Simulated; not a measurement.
Na:
```cif
data_Na2
_chemical_formula_sum 'Na2'
_space_group_name_H-M_alt 'P 1'
_space_group_IT_number 1
_cell_length_a 3.59430
_cell_length_b 3.59430
_cell_length_c 5.96491
_cell_angle_alpha 90.000
_cell_angle_beta 90.000
_cell_angle_gamma 120.000
loop_
_space_group_symop_operation_xyz
  'x, y, z'
loop_
_atom_site_label
_atom_site_type_symbol
_atom_site_fract_x
_atom_site_fract_y
_atom_site_fract_z
_atom_site_occupancy
Na1 Na 0.33333 0.66667 0.25000 1
Na2 Na 0.66667 0.33333 0.75000 1
```

Relaxed with the unnamed program at the LDA level (PAW). Indices refer to the conventional cell of P6_3/mmc, a = b = 3.594 Å, c = 5.965 Å, α = β = 90.00°, γ = 120.00°.

Q: Simulate the powder diffraction pattern (Cu Kα1, λ = 1.54056 Å; lines above 1 %) up to 2θ = 90°.

A: Simulated powder pattern, Cu Kα1, λ = 1.54056 Å (kinematic, ideal powder, no thermal factors, no anomalous dispersion; the 30 strongest lines at most, above 1 %, up to 2θ = 90°):

```tsv
2θ (°)	d (Å)	I/Imax (%)	hkl
28.65	3.113	23	(1 0 -1 0)
29.93	2.982	28	(0002)
32.42	2.760	100	(1 0 -1 1)
41.92	2.154	16	(1 0 -1 2)
50.76	1.797	17	(1 1 -2 0)
54.73	1.676	20	(1 0 -1 3)
59.33	1.556	2.5	(2 0 -2 0)
60.05	1.539	19	(1 1 -2 2)
61.53	1.506	13	(2 0 -2 1)
62.20	1.491	2.8	(0004)
67.87	1.380	3.1	(2 0 -2 2)
69.89	1.345	2.8	(1 0 -1 4)
77.88	1.226	5.8	(2 0 -2 3)
81.80	1.177	1.6	(2 1 -3 0)
83.72	1.154	9.2	(2 1 -3 1)
84.32	1.148	6.0	(1 1 -2 4)
87.49	1.114	4.0	(1 0 -1 5)
89.47	1.094	2.5	(2 1 -3 2)
```

The workflow started from a Materials Project entry (that database holds measured and hypothetical structures alike); the Crystallography Open Database files this formula in space group No. 194, but the cells were not matched. It is not the phase usual at ambient conditions (space group No. 229). The LDA relaxation kept the symmetry of its start; of distortions, only those at the zone centre were tested. Axis ratios of metals converge slowly with the k-mesh, so a and c are less sure than the volume.

Potentials: the later of the program's two PAW sets.
